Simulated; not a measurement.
Input:

Input:
```yaml
crystal:
  lattice:
    - [7.5225121573, 0.0, 0.0]
    - [0.0, 7.5225121573, 0.0]
    - [0.0, 0.0, 7.5225121573]
  atoms:
    - { symbol: In, position: [0.25, 0.0, 0.5] }
    - { symbol: In, position: [0.5, 0.25, 0.0] }
    - { symbol: In, position: [0.5, 0.75, 0.0] }
    - { symbol: In, position: [0.75, 0.0, 0.5] }
    - { symbol: In, position: [0.0, 0.5, 0.75] }
    - { symbol: In, position: [0.0, 0.5, 0.25] }
    - { symbol: As, position: [0.25, 0.5, 0.0] }
    - { symbol: As, position: [0.0, 0.25, 0.5] }
    - { symbol: As, position: [0.0, 0.75, 0.5] }
    - { symbol: As, position: [0.75, 0.5, 0.0] }
    - { symbol: As, position: [0.5, 0.0, 0.75] }
    - { symbol: As, position: [0.5, 0.0, 0.25] }
kpoints:
  mp_grid: { grid: [4, 4, 4] }
hamiltonian:
  xc: r2scan
  pseudopotentials: { paw: { folder: ./paw }, kind: paw }
scf:
  occupations: { method: gaussian, width: 0.01 }
relax:
  f_tol: 0.002
  max_steps: 60
  cell: { stress_tol: 0.004 }
output: { eigenvalues: true }
```

Output (shortened):

```
Pseudopotential: In, paw, valence charge 13
Pseudopotential: As, paw, valence charge 15
Functional definition: r2SCAN
Crystal: 12 atoms, lattice volume = 425.685 Å³
Basis set: ecut = 500 eV, 10827 PW (Γ), exchange–correlation on 240×240×240 points (64 copies of the dense FFT grid, shifted against one another)
Bands: 101, of which v1, the nominal top of the filled ones, is band 84 counted from 1 (83 counted from 0)
Symmetry: 48 space group operations
Space group: Pm-3n (ITA 223), of the structure as read, at distance tolerance 7.5e-5 Å
k-points: 10 of 64
iter 1 solved again at ethr=2.01e-3 eV; its pass at ethr=3.10e-3 eV (dr2=3.37e0 eV) is discarded
SCF iter   1: F=—  HF=-62861.694283 eV  |F-HF|=—  |Δ(HF+E_count)|=         —  Δρ=2.87e-2  dr2=3.38e0  dr2_τ=6.31e-2  ethr=2.01e-3  ⟨swp⟩=1.8  Hψ=5186  notcnv=0
preconditioner: auto → Resta (q_TF=auto, 2.337 Å⁻¹)
SCF iter   2: F=—  HF=-62861.523275 eV  |F-HF|=—  |Δ(HF+E_count)|=   1.71e-1  Δρ=1.62e-2  dr2=1.11e0  dr2_τ=7.23e-3  ethr=2.01e-3  ⟨swp⟩=3.1  Hψ=1325  notcnv=0
SCF iter   3: F=—  HF=-62861.509370 eV  |F-HF|=—  |Δ(HF+E_count)|=   1.39e-2  Δρ=1.95e-3  dr2=4.38e-2  dr2_τ=6.36e-4  ethr=6.58e-4  ⟨swp⟩=4.9  Hψ=2185  notcnv=0  defer=11
SCF iter   4: F=—  HF=-62861.499171 eV  |F-HF|=—  |Δ(HF+E_count)|=   1.02e-2  Δρ=1.12e-3  dr2=1.17e-2  dr2_τ=6.15e-5  ethr=2.61e-5  ⟨swp⟩=3.0  Hψ=2135  notcnv=0  defer=53
SCF iter   5: F=—  HF=-62861.504419 eV  |F-HF|=—  |Δ(HF+E_count)|=   5.25e-3  Δρ=2.92e-4  dr2=9.50e-4  dr2_τ=7.52e-6  ethr=6.94e-6  ⟨swp⟩=3.9  Hψ=1987  notcnv=0  defer=53
SCF iter   6: F=—  HF=-62861.506038 eV  |F-HF|=—  |Δ(HF+E_count)|=   1.62e-3  Δρ=1.23e-4  dr2=1.02e-4  dr2_τ=9.17e-7  ethr=5.66e-7  ⟨swp⟩=3.1  Hψ=1673  notcnv=0  defer=64
SCF iter   7: F=—  HF=-62861.506395 eV  |F-HF|=—  |Δ(HF+E_count)|=   3.57e-4  Δρ=5.21e-5  dr2=1.61e-5  dr2_τ=2.64e-7  ethr=6.08e-8  ⟨swp⟩=2.8  Hψ=1668  notcnv=0  defer=64
SCF iter   8: F=—  HF=-62861.506380 eV  |F-HF|=—  |Δ(HF+E_count)|=   1.50e-5  Δρ=9.34e-6  dr2=4.97e-7  dr2_τ=9.95e-9  ethr=9.56e-9  ⟨swp⟩=2.8  Hψ=1623  notcnv=0  defer=64
SCF iter   9: F=-62861.506386 eV  HF=-62861.506386 eV  |F-HF|=3.03e-7  |Δ(HF+E_count)|=   5.66e-6  Δρ=2.20e-6  dr2=2.13e-8  dr2_τ=3.50e-10  ethr=5.95e-11  ⟨swp⟩=10.9  Hψ=4867  notcnv=0
SCF 1 converged in 9 iterations: F = -62861.506386 eV  dr2 = 2.13e-8
relax step   1: F+E_penalty+E_count = -62861.50638593 eV  Δ(F+E_penalty+E_count) = +0.000e0 eV  max|allowed force component| = 3.627e-17 eV/Å  Δτ_max = 0.0000 Å  P = +0.013 GPa  Ω = 425.685 Å³  (9 SCF iters, dr2 threshold 1.00e-7 eV, accepted)
Crystal: 12 atoms, lattice volume = 425.895 Å³
iter 1 solved again at ethr=1.06e-9 eV; its pass at ethr=3.10e-3 eV (dr2=1.78e-6 eV) is discarded
SCF iter   1: F=—  HF=-62861.506353 eV  |F-HF|=—  |Δ(HF+E_count)|=         —  Δρ=1.13e-5  dr2=1.36e-6  dr2_τ=6.26e-6  ethr=1.06e-9  ⟨swp⟩=3.0  Hψ=4071  notcnv=0
preconditioner: auto → Resta (q_TF=auto, 2.336 Å⁻¹)
SCF iter   2: F=—  HF=-62861.506377 eV  |F-HF|=—  |Δ(HF+E_count)|=   2.39e-5  Δρ=1.24e-5  dr2=1.31e-6  dr2_τ=5.46e-9  ethr=8.12e-10  ⟨swp⟩=3.0  Hψ=1638  notcnv=0
SCF iter   3: F=—  HF=-62861.506377 eV  |F-HF|=—  |Δ(HF+E_count)|=   1.32e-7  Δρ=4.47e-6  dr2=1.62e-7  dr2_τ=2.92e-9  ethr=7.80e-10  ⟨swp⟩=2.0  Hψ=1240  notcnv=0
SCF iter   4: F=—  HF=-62861.506377 eV  |F-HF|=—  |Δ(HF+E_count)|=   6.02e-8  Δρ=1.65e-6  dr2=2.24e-8  dr2_τ=2.59e-10  ethr=9.63e-11  ⟨swp⟩=2.0  Hψ=1846  notcnv=0
SCF iter   5: F=—  HF=-62861.506377 eV  |F-HF|=—  |Δ(HF+E_count)|=   9.63e-9  Δρ=2.01e-6  dr2=2.84e-8  dr2_τ=1.89e-10  ethr=1.34e-11  ⟨swp⟩=2.0  Hψ=1850  notcnv=0
SCF iter   6: F=—  HF=-62861.506377 eV  |F-HF|=—  |Δ(HF+E_count)|=   1.64e-9  Δρ=8.77e-7  dr2=6.16e-9  dr2_τ=2.62e-11  ethr=1.34e-11  ⟨swp⟩=2.0  Hψ=1119  notcnv=0
SCF iter   7: F=—  HF=-62861.506377 eV  |F-HF|=—  |Δ(HF+E_count)|=  8.59e-10  Δρ=3.48e-7  dr2=7.24e-10  dr2_τ=3.81e-12  ethr=3.66e-12  ⟨swp⟩=2.0  Hψ=1228  notcnv=0
SCF iter   8: F=-62861.506377 eV  HF=-62861.506377 eV  |F-HF|=7.28e-12  |Δ(HF+E_count)|=  1.82e-10  Δρ=4.77e-8  dr2=1.48e-11  dr2_τ=6.94e-14  ethr=1.00e-12  ⟨swp⟩=4.3  Hψ=3027  notcnv=0
SCF 2 converged in 8 iterations: F = -62861.506377 eV  dr2 = 1.48e-11
relax step   2: F+E_penalty+E_count = -62861.50637731 eV  Δ(F+E_penalty+E_count) = +8.620e-6 eV  max|allowed force component| = 3.374e-17 eV/Å  Δτ_max = 0.0000 Å  P = -0.009 GPa  Ω = 425.895 Å³  energy of the carried Pulay correction = -1.121e-5 eV  (8 SCF …
Crystal: 12 atoms, lattice volume = 425.809 Å³
iter 1 solved again at ethr=1.74e-10 eV; its pass at ethr=3.10e-3 eV (dr2=2.92e-7 eV) is discarded
SCF iter   1: F=—  HF=-62861.506380 eV  |F-HF|=—  |Δ(HF+E_count)|=         —  Δρ=4.70e-6  dr2=2.19e-7  dr2_τ=1.05e-6  ethr=1.74e-10  ⟨swp⟩=3.0  Hψ=3944  notcnv=0
preconditioner: auto → Resta (q_TF=auto, 2.337 Å⁻¹)
SCF iter   2: F=—  HF=-62861.506384 eV  |F-HF|=—  |Δ(HF+E_count)|=   4.03e-6  Δρ=5.31e-6  dr2=2.26e-7  dr2_τ=9.22e-10  ethr=1.30e-10  ⟨swp⟩=3.0  Hψ=1653  notcnv=0
SCF iter   3: F=—  HF=-62861.506384 eV  |F-HF|=—  |Δ(HF+E_count)|=   3.56e-8  Δρ=2.20e-6  dr2=3.82e-8  dr2_τ=2.38e-10  ethr=1.30e-10  ⟨swp⟩=2.0  Hψ=1220  notcnv=0
SCF iter   4: F=—  HF=-62861.506384 eV  |F-HF|=—  |Δ(HF+E_count)|=   7.36e-9  Δρ=6.90e-7  dr2=2.42e-9  dr2_τ=3.30e-11  ethr=2.28e-11  ⟨swp⟩=2.0  Hψ=1850  notcnv=0
SCF iter   5: F=—  HF=-62861.506384 eV  |F-HF|=—  |Δ(HF+E_count)|=  5.31e-10  Δρ=6.05e-7  dr2=2.68e-9  dr2_τ=1.96e-11  ethr=1.44e-12  ⟨swp⟩=2.0  Hψ=1850  notcnv=0
SCF iter   6: F=—  HF=-62861.506384 eV  |F-HF|=—  |Δ(HF+E_count)|=   1.27e-9  Δρ=2.17e-7  dr2=3.81e-10  dr2_τ=1.84e-12  ethr=1.44e-12  ⟨swp⟩=2.0  Hψ=1186  notcnv=0
SCF iter   7: F=-62861.506384 eV  HF=-62861.506384 eV  |F-HF|=7.28e-12  |Δ(HF+E_count)|=  2.26e-10  Δρ=8.57e-8  dr2=3.90e-11  dr2_τ=2.90e-13  ethr=1.00e-12  ⟨swp⟩=4.1  Hψ=2857  notcnv=0
SCF 3 converged in 7 iterations: F = -62861.506384 eV  dr2 = 3.90e-11
relax step   3: F+E_penalty+E_count = -62861.50638431 eV  Δ(F+E_penalty+E_count) = -7.005e-6 eV  max|allowed force component| = 5.390e-17 eV/Å  Δτ_max = 0.0000 Å  P =  0.000 GPa  Ω = 425.809 Å³  energy of the carried Pulay correction = -6.628e-6 eV  (7 SCF …
Crystal: 12 atoms, lattice volume = 425.809 Å³
iter 1 solved again at ethr=2.48e-8 eV; its pass at ethr=3.10e-3 eV (dr2=4.17e-5 eV) is discarded
SCF iter   1: F=—  HF=-62861.506470 eV  |F-HF|=—  |Δ(HF+E_count)|=         —  Δρ=3.28e-7  dr2=2.35e-10  dr2_τ=1.81e-10  ethr=2.48e-8  ⟨swp⟩=4.3  Hψ=7384  notcnv=0
preconditioner: auto → Resta (q_TF=auto, 2.337 Å⁻¹)
SCF iter   2: F=—  HF=-62861.506398 eV  |F-HF|=—  |Δ(HF+E_count)|=   7.25e-5  Δρ=1.18e-7  dr2=9.77e-12  dr2_τ=6.39e-12  ethr=1.40e-13 (applied; sched 1.00e-12)  ⟨swp⟩=4.2  Hψ=2878  notcnv=0
SCF iter   3: F=—  HF=-62861.506398 eV  |F-HF|=—  |Δ(HF+E_count)|=  5.82e-11  Δρ=5.32e-8  dr2=3.15e-12  dr2_τ=6.09e-13  ethr=1.00e-12  ⟨swp⟩=7.5  Hψ=4423  notcnv=0
SCF iter   4: F=-62861.506398 eV  HF=-62861.506398 eV  |F-HF|=2.18e-11  |Δ(HF+E_count)|=  4.37e-11  Δρ=1.82e-8  dr2=6.51e-13  dr2_τ=7.08e-14  ethr=1.00e-12  ⟨swp⟩=3.0  Hψ=3904  notcnv=0
SCF 4 converged in 4 iterations: F = -62861.506398 eV  dr2 = 6.51e-13
relax step   4: F+E_penalty+E_count = -62861.50639786 eV  Δ(F+E_penalty+E_count) = -1.355e-5 eV  max|allowed force component| = 3.339e-17 eV/Å  Δτ_max = 0.0000 Å  P =  0.000 GPa  Ω = 425.809 Å³  stress off target by 2.32e-5 GPa  SCF on the basis re-selected …
basis re-selected at this cell: Δ(F+E_penalty+E_count) = -1.355e-5 eV, ΔP = +0.000 GPa vs the last step
the relaxation is at rest under the 48 symmetry operations that the run kept from its start: a minimum is not shown …
SCF converged after 4 iterations
Stability not checked: this state was not tested for a lower state beside it, because too few of the mixer's solves of this state at the end of the SCF gave a …
Free energy (F): -62861.506398 eV
Harris-Foulkes:  -62861.506398 eV  (|F-HF|=2.18e-11)
Internal energy: -62861.506398 eV  (E = F + TS)
E sigma→0 (E₀):  -62861.506398 eV
Fermi energy:    4.843828 eV
--- Per-component energies (eV) ---
  E_band       = -2444.653120
  E_kinetic    = 1892.715348
  E_local      = -25927.403123  (includes V_loc(G=0)·N_el)
  E_nonlocal   = -394.073553
  E_hartree    = 12710.892456
  E_xc         = -1182.554320
  E_vxc        = -1033.527646  (∫ρ·V_xc dr)
  E_paw        = -37563.955018  (= ΣΔE_a)
  E_vpaw       = -2468.550329  (= ΣTr[D̂ρ^β])
  E_aug_tail   = -0.000378  (compensation charges beyond the density's cutoff)
  E_vtau       = 64.401730  (kinetic-family band-sum trace: ∫τ·v_τ [+ j·A + Jᵃ·Aᵃ] dr)
  E_ewald      = -12394.176743
  E_core_change = -2.951068  (= ΣΔE_core)
  E_smearing   =  0.000000  (= −TS)
  E_closure    = 0.000000  (closes the sum)
  Σ components = -62861.506398   (vs F -62861.506398, Δ=0.00e0)
  [band-id]    e_kinetic+e_local+e_nonlocal+2·e_hartree+e_vxc+e_vpaw+e_augmentation_tail+e_vtau = -2444.653038   (vs E_band -2444.653120, Δ=8.18e-5)
--- Forces (eV/Å), atoms counted from 1 ---
  atom   1  In     0.00000000     0.00000000     0.00000000
  atom   2  In     0.00000000     0.00000000     0.00000000
  atom   3  In     0.00000000     0.00000000     0.00000000
  atom   4  In     0.00000000     0.00000000     0.00000000
  atom   5  In     0.00000000     0.00000000     0.00000000
  atom   6  In     0.00000000     0.00000000     0.00000000
  atom   7  As     0.00000000     0.00000000     0.00000000
  atom   8  As     0.00000000     0.00000000     0.00000000
  atom   9  As     0.00000000     0.00000000     0.00000000
  atom  10  As     0.00000000     0.00000000     0.00000000
  atom  11  As     0.00000000     0.00000000     0.00000000
  atom  12  As     0.00000000     0.00000000     0.00000000
  max |Σ_I F_I| component: 1.56e-17 eV/Å
--- Stress (GPa, compression-positive) ---
       -0.000023       0.000000       0.000000
        0.000000      -0.000023       0.000000
        0.000000       0.000000      -0.000023
  P = ⅓ Tr σ =  0.0000 GPa ( 0.000 kbar)
--- Band table (eV; the first three rows and the last of 10) ---
  k-point 0: bands = ["-30.7513", "-30.7513", "-30.7513", "-30.7508", "-30.7508", "-30.7508", "-30.7503", "-30.7503", "-30.7503", "-30.7503", "-30.7503", "-30.7503", "-30.7477", "-30.7474", "-30.7474", "-30.7438", "-30.7438", "-30.7438", "-30.7381", …
  k-point 1: bands = ["-30.7513", "-30.7513", "-30.7512", "-30.7509", "-30.7508", "-30.7508", "-30.7504", "-30.7504", "-30.7503", "-30.7503", "-30.7503", "-30.7503", "-30.7476", "-30.7474", "-30.7469", "-30.7443", "-30.7438", "-30.7438", "-30.7381", …
  k-point 2: bands = ["-30.7512", "-30.7512", "-30.7511", "-30.7511", "-30.7507", "-30.7507", "-30.7505", "-30.7505", "-30.7503", "-30.7503", "-30.7503", "-30.7503", "-30.7475", "-30.7475", "-30.7456", "-30.7456", "-30.7438", "-30.7438", "-30.7381", …
  k-point 9: bands = ["-30.7509", "-30.7509", "-30.7507", "-30.7507", "-30.7507", "-30.7507", "-30.7507", "-30.7507", "-30.7506", "-30.7506", "-30.7506", "-30.7506", "-30.7457", "-30.7457", "-30.7457", "-30.7457", "-30.7457", "-30.7457", "-30.7381", …
--- Relaxed structure (3 steps of the walk, 3 accepted, 1 SCFs on fresh bases) ---
  F+E_penalty+E_count = -62861.50639786 eV   max|allowed force component| = 3.339e-17 eV/Å   (the final SCF, on the basis selected at the relaxed cell)
  cell:  # Å, volume = 425.8095 Å³
    - [7.523243416894984, 0.0, 0.0]
    - [0.0, 7.523243416894984, 0.0]
    - [0.0, 0.0, 7.523243416894984]
  atoms:
    - { symbol: In, position: [0.24999999999999997, 0.0, 0.49999999999999994] }
    - { symbol: In, position: [0.49999999999999994, 0.24999999999999997, 0.0] }
    - { symbol: In, position: [0.49999999999999994, 0.7499999999999999, 0.0] }
    - { symbol: In, position: [0.7499999999999999, 0.0, 0.49999999999999994] }
    - { symbol: In, position: [0.0, 0.49999999999999994, 0.7499999999999999] }
    - { symbol: In, position: [0.0, 0.49999999999999994, 0.24999999999999997] }
    - { symbol: As, position: [0.24999999999999997, 0.49999999999999994, 0.0] }
    - { symbol: As, position: [0.0, 0.24999999999999997, 0.49999999999999994] }
    - { symbol: As, position: [0.0, 0.7499999999999999, 0.49999999999999994] }
    - { symbol: As, position: [0.7499999999999999, 0.49999999999999994, 0.0] }
    - { symbol: As, position: [0.49999999999999994, 0.0, 0.7499999999999999] }
    - { symbol: As, position: [0.49999999999999994, 0.0, 0.24999999999999997] }
```

Cost: roughly 6 core-minutes on shared cores.

The start of the workflow was typed in or built on a structure type; neither database checked (COD, Materials Project) lists it. It is not the phase usual at ambient conditions (space group No. 216). The cell was relaxed with r²SCAN under the symmetry of its start; its stability against distortions is not shown here. Scalar-relativistic: spin–orbit coupling is off unless named, which matters more the heavier the elements.

Potentials: the earlier of the program's two PAW sets. The files were generated under PBE; for other functionals the program regenerates the frozen cores, and for LDA and PBEsol the local potential too.

The program is a plane-wave DFT code.
